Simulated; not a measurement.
TiPbO3 (cubic perovskite, Pm-3m), plane-wave PAW PBEsol, all energies at zero smearing, with the estimated change up to a 700 eV cutoff added, with one set of potentials and settings (totals compare only within such a set). Cell of 5 atoms (1 Pb, 1 Ti, 3 O): -15915.527 eV.

```json
[
 {"element": "Pb", "reference phase": "Fm-3m, 1 atoms in the cell", "E (eV/atom)": "-11754.9486"},
 {"element": "Ti", "reference phase": "P6/mmm, 3 atoms in the cell", "E (eV/atom)": "-2473.9117"},
 {"element": "O", "reference phase": "C2/m, 4 atoms in the cell, spin-polarised", "E (eV/atom)": "-558.3554"}
]
```

Formation energy per atom, worked out: (-15915.527 − 1×(-11754.9486) − 1×(-2473.9117) − 3×(-558.3554))/5 = -2.320 eV/atom (-224 kJ per mol of atoms), at 0 K, without zero-point energy or fitted corrections.

This is a known high-temperature phase of the composition, computed here at zero pressure and temperature. The PBEsol relaxation kept the symmetry of its start; its stability against distortions is not shown here. No spin polarisation was allowed. The references are the lowest solids computed at this level, not always the standard phases (solids in place of the gases). Spin–orbit coupling is left out wherever it is not named.

Potentials: the later of the program's two PAW sets.
